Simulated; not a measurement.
## CuPO4 (I-4) under strain

CuPO4 (I-4) from a database of computed structures, relaxed with r2SCAN. Space group I-4 (No. 82), tetragonal; a = 5.513 Å, c = 4.676 Å in the conventional setting, 11.84 Å³ an atom. Around Cu lie 4 O at 1.83 Å; around P lie 4 O at 1.54 Å; around O lie 1 P at 1.54 Å and 1 Cu at 1.83 Å.

The axes x, y and z are those of this cell:
```xyz
6
Lattice="-2.7566 2.7566 2.3381 2.7566 -2.7566 2.3381 2.7566 2.7566 -2.3381" Properties=species:S:1:pos:R:3 pbc="T T T"
Cu    0.0000    0.0000    0.0000
P     0.0000    2.7566    1.1690
O     2.0846   -1.0740    2.6270
O     1.0740    2.0846    2.0491
O     0.6720    3.8306    0.2889
O     1.6826    0.6720   -0.2889
```

Unstrained: With r2SCAN the valence top lies at M and the conduction bottom at Γ, 0.511 eV higher; the smallest vertical gap, at k = (1/8, -1/8, -1/4), is 1.038 eV. HSE06 gives an indirect gap of 1.784 eV, from M to Γ; the least direct gap is 2.286 eV at X. Meshes: r2SCAN 8×8×8, HSE06 4×4×4. Strains are changes of length per length. After each strain the atoms were relaxed again with r2SCAN in this cell and within any symmetry left, so distortions that break it or need a larger cell weren't tested; points keep the names that they have in the unstrained zone. The values are computed, spin-unpolarised, and not measurements.

Changes of the least gap in eV (an overlap counts as a negative gap):
```json
{"strain": "isotropic -5.86 % on every length", "volume change (%)": "-16.6", "space group": "I-4", "r2SCAN": "+0.181", "HSE06": "+0.210", "energy rise, r2SCAN (meV/atom)": "81.6"}
{"strain": "isotropic +1.85 % on every length", "volume change (%)": "+5.7", "space group": "I-4", "r2SCAN": "-0.078", "HSE06": "-0.101", "energy rise, r2SCAN (meV/atom)": "6.2"}
{"strain": "epitaxial -1.54 % in the xy plane, free normal strain +2.80 %", "volume change (%)": "-0.3", "space group": "I-4", "r2SCAN": "-0.029", "HSE06": "-0.030", "energy rise, r2SCAN (meV/atom)": "1.2"}
```

Isotropic -5.86 % on every length. HSE06: the gap goes from 1.784 to 1.994 eV (+0.210 eV). Stress change with r2SCAN, compression positive: xx +16.30, yy +16.30, zz +14.16 GPa. For HSE06, dE_g/d ln V = -1.2 eV over this step.

Isotropic +1.85 % on every length. HSE06: the gap goes from 1.784 to 1.683 eV (-0.101 eV). Stress change with r2SCAN, compression positive: xx -3.22, yy -3.22, zz -2.13 GPa. For HSE06, dE_g/d ln V = -1.8 eV over this step.

Epitaxial -1.54 % in the xy plane, free normal strain +2.80 %. HSE06: the gap goes from 1.784 to 1.754 eV (-0.030 eV). Stress change with r2SCAN, compression positive: xx +1.03, yy +1.03, zz 0.00 GPa.

Coordinates of k points refer to the reciprocal vectors of the primitive cell of the runs.

The meshes of the hybrids are coarse, so their gaps aren't converged to the digits shown.

Wall time of the runs with 6 atoms in the input: r2SCAN single point (4 runs), 10 to 13 s each; HSE06 single point (4 runs), 27 to 37 s each. They ran on 4 threads of Arm Neoverse V2. Launch command: `dft run input.yaml --threads 4 --pin off --max-ram 4608MiB --backend cpu --events-out ev --progress --plain --runs-dir out`. The times give a sense of scale, and aren't a controlled comparison. The hosts were shared with other jobs. The program was a development build.
